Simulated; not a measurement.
A run. Input:

Input:
```yaml
crystal:
  lattice:
    - [2.00269965, 1.156259182, 12.3302548542]
    - [-2.00269965, 1.156259182, 12.3302548542]
    - [0.0, -2.3125183641, 12.3302548542]
  atoms:
    - { symbol: Te, position: [0.0528788843, 0.0528788843, 0.0528788843] }
    - { symbol: Te, position: [0.9471211157, 0.9471211157, 0.9471211157] }
    - { symbol: Te, position: [0.204059974, 0.204059974, 0.204059974] }
    - { symbol: Te, position: [0.795940026, 0.795940026, 0.795940026] }
    - { symbol: Pt, position: [0.3533257401, 0.3533257401, 0.3533257401] }
    - { symbol: Pt, position: [0.6466742599, 0.6466742599, 0.6466742599] }
    - { symbol: Pt, position: [0.5, 0.5, 0.5] }
kpoints:
  mp_grid: { grid: [12, 12, 12] }
  band_path:
    path:
      - [[0.0, 0.0, 0.0], [0.5, 0.5, 0.5], [0.8274709391, 0.1725290609, 0.5]]  # Γ-T-H_2
      - [[0.5, -0.1725290609, 0.1725290609], [0.5, 0.0, 0.0], [0.0, 0.0, 0.0], [0.3362645305, -0.3362645305, 0.0]]  # H_0-L-Γ-S_0
      - [[0.6637354695, 0.0, 0.3362645305], [0.5, 0.0, 0.5], [0.0, 0.0, 0.0]]  # S_2-F-Γ
    npoints: 16
hamiltonian:
  xc: r2scan
  pseudopotentials: { paw: { folder: ./paw }, kind: paw }
scf:
  n_extra_bands: 14
  convergence: { dr2_threshold: 0.0000000001 }
  occupations: { method: gaussian, width: 0.05 }
checkpoint: { write: metal.run }
output:
  forces: true
  stress: true
  eigenvalues: true
  cutoff_correction: 700 eV
  dos:
    e_range: [-15.0, 12.0]
    de: 0.05
    nscf_kmesh: { grid: [18, 18, 18] }
    projected: { site_lists: { cell: [Pt, Te] } }
```

Output (shortened):

```
basis.fft_grid_basis auto: the FFT boxes are laid along the combinations [[1, 0, -1], [0, 1, -1], [0, 0, 1]] of the cell's own vectors, 4.005, 4.005 and 12.545 …
Pseudopotential: Te, paw, valence charge 16
Pseudopotential: Pt, paw, valence charge 18
Functional definition: r2SCAN
Crystal: 7 atoms, lattice volume = 171.315 Å³
Basis set: ecut = 500 eV, 4353 PW (Γ), FFT grids on a1−a3, a2−a3, a3, exchange–correlation on 120×120×384 points (64 copies of the dense FFT grid, shifted against one another)
Bands: 73, of which v1, the nominal top of the filled ones, is band 59 counted from 1 (58 counted from 0)
Symmetry: 12 space group operations
Space group: R-3m (ITA 166), of the structure as read, at distance tolerance 5.6e-5 Å
k-points: 189 of 1728
SCF iter   1: F=—  HF=-65598.633830 eV  |F-HF|=—  |Δ(HF+E_count)|=         —  Δρ=6.48e-2  dr2=1.20e1  dr2_τ=5.31e-1  ethr=3.10e-3  ⟨swp⟩=7.3  Hψ=57005  notcnv=0  defer=454
preconditioner: auto → LDOS
SCF iter   2: F=—  HF=-65598.220188 eV  |F-HF|=—  |Δ(HF+E_count)|=   4.14e-1  Δρ=4.40e-2  dr2=4.33e0  dr2_τ=1.20e0  ethr=3.10e-3  ⟨swp⟩=3.0  Hψ=29328  notcnv=0  defer=1498
SCF iter   3: F=—  HF=-65597.345295 eV  |F-HF|=—  |Δ(HF+E_count)|=   8.75e-1  Δρ=1.14e-2  dr2=3.17e-1  dr2_τ=5.62e-2  ethr=3.10e-3  ⟨swp⟩=3.0  Hψ=27862  notcnv=0  defer=1480
SCF iter   4: F=—  HF=-65597.294644 eV  |F-HF|=—  |Δ(HF+E_count)|=   5.07e-2  Δρ=2.22e-3  dr2=7.12e-3  dr2_τ=2.92e-3  ethr=2.69e-4  ⟨swp⟩=2.6  Hψ=25054  notcnv=0  defer=1482
SCF iter   5: F=—  HF=-65597.295649 eV  |F-HF|=—  |Δ(HF+E_count)|=   1.00e-3  Δρ=5.91e-4  dr2=4.64e-4  dr2_τ=7.99e-5  ethr=6.03e-6  ⟨swp⟩=2.0  Hψ=20241  notcnv=0  defer=1481
SCF iter   6: F=—  HF=-65597.295931 eV  |F-HF|=—  |Δ(HF+E_count)|=   2.82e-4  Δρ=1.93e-4  dr2=9.23e-5  dr2_τ=6.35e-6  ethr=3.94e-7  ⟨swp⟩=2.3  Hψ=19302  notcnv=0  defer=1481
SCF iter   7: F=—  HF=-65597.295937 eV  |F-HF|=—  |Δ(HF+E_count)|=   5.90e-6  Δρ=4.82e-5  dr2=3.31e-6  dr2_τ=2.09e-7  ethr=7.82e-8  ⟨swp⟩=2.1  Hψ=17485  notcnv=0  defer=1481
SCF iter   8: F=—  HF=-65597.296157 eV  |F-HF|=—  |Δ(HF+E_count)|=   2.20e-4  Δρ=1.06e-5  dr2=3.83e-7  dr2_τ=2.95e-8  ethr=2.80e-9  ⟨swp⟩=2.0  Hψ=17756  notcnv=0  defer=1481
SCF iter  12: F=-65597.296157 eV  HF=-65597.296157 eV  |F-HF|=1.46e-11  |Δ(HF+E_count)|=  7.28e-11  Δρ=1.17e-7  dr2=2.54e-11  dr2_τ=3.28e-12  ethr=1.00e-12  ⟨swp⟩=13.8  Hψ=71612  notcnv=0
SCF 1 converged in 12 iterations: F = -65597.296157 eV  dr2 = 2.54e-11
NSCF: frozen V_eff on 115 k-points
NSCF: frozen V_eff on 580 k-points
SCF converged after 12 iterations
Free energy (F): -65597.296157 eV
Harris-Foulkes:  -65597.296157 eV  (|F-HF|=1.46e-11)
Internal energy: -65597.293610 eV  (E = F + TS)
E sigma→0 (E₀):  -65597.294883 eV
Entropy (-TS):   -0.002548 eV (-0.364 meV/atom)
Estimated correction to a cutoff of 700 eV: -0.008163 eV
Fermi energy:    13.176942 eV
--- Per-component energies (eV) ---
  E_band       = -1823.511778
  E_kinetic    = 2481.460399
  E_local      = -13827.967386  (includes V_loc(G=0)·N_el)
  E_nonlocal   = 875.746626
  E_hartree    = 6261.465785
  E_xc         = -1115.582023
  E_vxc        = -1337.977678  (∫ρ·V_xc dr)
  E_paw        = -47310.755815  (= ΣΔE_a)
  E_vpaw       = -2623.921755  (= ΣTr[D̂ρ^β])
  E_aug_tail   = 0.002256  (compensation charges beyond the density's cutoff)
  E_vtau       = 86.214348  (kinetic-family band-sum trace: ∫τ·v_τ [+ j·A + Jᵃ·Aᵃ] dr)
  E_ewald      = -12962.108095
  E_core_change = 0.444643  (= ΣΔE_core)
  E_smearing   = -0.002548  (= −TS)
  E_closure    =  0.000000  (closes the sum)
  Σ components = -65597.296157   (vs F -65597.296157, Δ=0.00e0)
  [band-id]    e_kinetic+e_local+e_nonlocal+2·e_hartree+e_vxc+e_vpaw+e_augmentation_tail+e_vtau = -1823.511621   (vs E_band -1823.511778, Δ=1.57e-4)
--- Forces (eV/Å), atoms counted from 1 ---
  atom   1  Te     0.00000000     0.00000000     0.00008124
  atom   2  Te     0.00000000     0.00000000    -0.00008124
  atom   3  Te     0.00000000     0.00000000     0.00000066
  atom   4  Te     0.00000000     0.00000000    -0.00000066
  atom   5  Pt     0.00000000     0.00000000    -0.00312248
  atom   6  Pt     0.00000000     0.00000000     0.00312248
  atom   7  Pt     0.00000000     0.00000000     0.00000000
  max |Σ_I F_I| component: 0.0 eV/Å
--- Stress (GPa, compression-positive) ---
       -0.007422       0.000000       0.000000
        0.000000      -0.007422       0.000000
        0.000000       0.000000       0.000829
  P = ⅓ Tr σ = -0.0047 GPa (-0.047 kbar)
--- Band table (eV; the first three rows and the last of 189) ---
  k-point 0: bands = ["-88.1136", "-87.3947", "-87.3729", "-41.6738", "-41.6738", "-41.6044", "-41.0624", "-41.0624", "-40.9322", "-40.9322", "-40.8847", "-40.7855", "-25.0659", "-25.0659", "-25.0655", "-25.0655", "-25.0586", "-25.0586", "-25.0567", …
  k-point 1: bands = ["-88.1136", "-87.3944", "-87.3732", "-41.6741", "-41.6739", "-41.6044", "-41.0635", "-41.0624", "-40.9402", "-40.9312", "-40.8768", "-40.7856", "-25.0659", "-25.0657", "-25.0656", "-25.0653", "-25.0585", "-25.0585", "-25.0569", …
  k-point 2: bands = ["-88.1135", "-87.3934", "-87.3742", "-41.6749", "-41.6741", "-41.6044", "-41.0663", "-41.0622", "-40.9563", "-40.9287", "-40.8614", "-40.7862", "-25.0659", "-25.0658", "-25.0652", "-25.0648", "-25.0583", "-25.0581", "-25.0574", …
  k-point 188: bands = ["-88.1136", "-87.3947", "-87.3729", "-41.6738", "-41.6738", "-41.6044", "-41.0624", "-41.0624", "-40.9322", "-40.9322", "-40.8847", "-40.7855", "-25.0660", "-25.0660", "-25.0655", "-25.0655", "-25.0586", "-25.0586", "-25.0567", …
```

Cost: around 24 core-minutes (rough) on shared cores.

The workflow started from a Materials Project entry (that database holds measured and hypothetical structures alike); the Crystallography Open Database files this formula in space group No. 166, but the cells were not matched. Its standing as an ambient phase is unchecked. The cell was relaxed with r²SCAN under the symmetry of its start; whether a distortion lowers the energy is not shown. The run is not spin-polarised. A crystal of weakly bound layers computed without a dispersion correction: the cell and the soft elastic constants depend strongly on that. Scalar-relativistic: spin–orbit coupling is off unless named, which matters more the heavier the elements.

Potentials: the earlier of the program's two PAW sets. The files were generated under PBE; for other functionals the program regenerates the frozen cores, and for LDA and PBEsol the local potential too.

The program is a plane-wave DFT code.
